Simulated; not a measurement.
The calculation used DFT PBE, scalar-relativistic, plane waves, PAW. Settings: cutoff 420 eV, Γ-centred meshes spaced at most about 0.3 Å⁻¹, and about 0.25 Å⁻¹ or finer for metals (2π included), Gaussian smearing. No spin polarisation.

Each guess is relaxed in cell and atoms at zero pressure, on a coarse mesh first where it starts far from rest and then on a converged one. The steps can't lower the symmetry of the start, but it can rise. Energies are static (0 K, no zero-point motion).

Two unrelaxed guesses for ZrSeBr:

A.

Space group P6_3/mmc (No. 194). a = 4.827 Å, b = 4.827 Å, c = 8.055 Å, α = 90.00°, β = 90.00°, γ = 120.00°
```csv
atom,site,symmetry,x,y,z
Zr,2d,-6m2,0.3333,0.6667,0.7500
Se,2c,-6m2,0.3333,0.6667,0.2500
Br,2a,-3m.,0.0000,0.0000,0.0000
```

B.

Space group P-6m2 (No. 187). a = 4.398 Å, b = 4.398 Å, c = 4.319 Å, α = 90.00°, β = 90.00°, γ = 120.00°
```tsv
atom	site	symmetry	x	y	z
Zr	1b	-6m2	0.0000	0.0000	0.5000
Se	1c	-6m2	0.3333	0.6667	0.0000
Br	1e	-6m2	0.6667	0.3333	0.0000
```

**Question.** Which guess leads to the lower structure, and by how much?

**Answer.** A ends lower, by 0.63 eV/atom. A: P6_3/mmc at 27.1 Å³/atom → P6_3/mmc at 21.6 Å³/atom; B: P-6m2 at 24.1 Å³/atom → P-6m2 at 22.1 Å³/atom. Counting Br or Se atoms around Zr (for each partner element, those within 1.25 times its shortest distance or 1.15 times the sum of covalent radii, where it is the nearest in units of that sum or under 1.3), the end of A has Zr 11 and the end of B has Zr 12. End of A. Conventional cell: a = 4.893 Å, c = 6.240 Å. Around Zr lie 3 Se at 2.83 Å, 2 Se at 3.12 Å and 6 Br at 3.23 Å; around Se lie 3 Zr at 2.83 Å, 2 Zr at 3.12 Å and 6 Br at 3.23 Å; Br is surrounded by 2 Br at 3.12 Å, 6 Se at 3.23 Å and 6 Zr at 3.23 Å. End of B. Conventional cell: a = 4.907 Å, c = 3.183 Å. Zr is surrounded by 2 Zr at 3.18 Å, 6 Br at 3.25 Å and 6 Se at 3.25 Å; around Se lie 3 Br at 2.83 Å, 2 Se at 3.18 Å and 6 Zr at 3.25 Å; around Br lie 3 Se at 2.83 Å, 2 Br at 3.18 Å and 6 Zr at 3.25 Å.

Ends held by symmetry can be saddle points. In P-6m2 an odd number of electrons in the primitive cell allows no gap without spin; a larger cell or a magnetic state could open one. A magnetic state wasn't ruled out in cells without spin, among them P-6m2.
